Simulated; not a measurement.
# MgCd2S3 and its competing phases

All numbers below come from an electronic-structure code, DFT PBE, scalar-relativistic, plane waves, PAW. Settings: cutoff 420 eV, Γ-centred meshes spaced at most about 0.3 Å⁻¹ (2π included), Gaussian smearing. No spin polarisation.

Energies over the elements count from the elements' standard structures at the same level, with no fitted energy shifts.

Temperature and zero-point effects are left out. The reference form of S is held partly by dispersion forces, which this level lacks.

The competitors are the elements and 16 reference phases of this chemical system (from databases or known types, among them Cd2S, CdS, CdS2, Mg15Cd, Mg2Cd, Mg3Cd, Mg5Cd, Mg7Cd), relaxed at the same level; other known phases may be missing.

The candidate was reached from: Mg and Cd ordered on rock salt sites.

```cif
data_structure
_symmetry_space_group_name_H-M 'I4/mmm'
_symmetry_Int_Tables_number 139
_cell_length_a 3.8307
_cell_length_b 3.8307
_cell_length_c 16.2767
_cell_angle_alpha 90.000
_cell_angle_beta 90.000
_cell_angle_gamma 90.000
_cell_volume 238.85
loop_
_atom_site_label
_atom_site_type_symbol
_atom_site_symmetry_multiplicity
_atom_site_Wyckoff_symbol
_atom_site_fract_x
_atom_site_fract_y
_atom_site_fract_z
_atom_site_occupancy
Mg1 Mg 2 b 0.50000 0.50000 0.00000 1
Cd1 Cd 4 e 0.50000 0.50000 0.33364 1
S1 S 2 a 0.00000 0.00000 0.00000 1
S2 S 4 e 0.50000 0.50000 0.16319 1
```

**Question.** Into what would it decompose?

**Answer.** Its formation energy is -0.811 eV/atom. The lowest competing mixture at this composition is this:

| phase | space group | source | share of atoms | ΔE_f (eV/atom) |
| --- | --- | --- | --- | --- |
| CdS | P6_3mc (No. 186) | COD | 0.6667 | -0.660 |
| MgS | Fm-3m (No. 225) | textbook type | 0.3333 | -1.444 |

The mixture lies at -0.921 eV/atom, and the candidate lies 110 meV/atom above it (111 meV/atom from unrounded values). The candidate matches no cell in the subsets of the Crystallography Open Database and the Materials Project at hand. It is metastable at best. Whether it is a true minimum wasn't tested by phonons.
